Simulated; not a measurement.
Cr:
```yaml
crystal:
  lattice:
    - [2.94562, 0.00000, 0.00000]
    - [0.00000, 2.94562, 0.00000]
    - [0.00000, 0.00000, 2.94562]
  atoms:
    - { symbol: Cr, position: [0.00000, 0.00000, 0.00000] }
    - { symbol: Cr, position: [0.50000, 0.50000, 0.50000] }
```

Relaxed with r²SCAN+D4. The run started spin-polarised and ended antiferromagnetic, with opposite moments on the two Cr atoms (final absolute magnetisation 5.27 μB per cell). Special points in fractions of this cell's reciprocal vectors: Γ (0.000, 0.000, 0.000); X (0.000, 0.500, 0.000); M (0.500, 0.500, 0.000); R (0.500, 0.500, 0.500).

Task: List the band energies nearest the Fermi level at these points for r²SCAN+D4 (plane waves, PAW).

Result: In eV from the Fermi level; about four levels below and three above (degenerate sets whole), none deeper than 8.9 eV; points with the same levels are listed once.

```json
[
 {"k": "Γ ↑", "below": "-4.18 -4.18 -1.53 -1.53 -1.53", "above": "1.60 1.60 3.14 3.14 3.14"},
 {"k": "X ↑", "below": "-1.90 -1.90 -1.01 -0.27", "above": "1.18 1.18 1.31"},
 {"k": "M ↑", "below": "-4.71 -4.37 -2.74 -2.74", "above": "0.31 0.35 0.35"},
 {"k": "R ↑", "below": "-3.42 -3.42 -3.42 -1.43 -1.43 -1.43", "above": "0.36 0.36 3.11 3.11"}
]
```

Space group Im-3m (bcc (W type)). The cell was relaxed with r²SCAN+D4 under the symmetry of its start, as lowered by the spin order. Spin order of the final state: antiferromagnetic, chosen from 4 collinear starts compared on coarse meshes (ties went to the first, and starts can fall back to one state), not a proven ground state. Textbook magnetic order: a spin-density-wave antiferromagnet. Other orbital occupations within this spin state were not tried. The pairwise dispersion correction was not fitted to metals. Point labels and valley counts follow the cell and symmetry of the run, lower than the named group.

Potentials: the later of the program's two PAW sets.
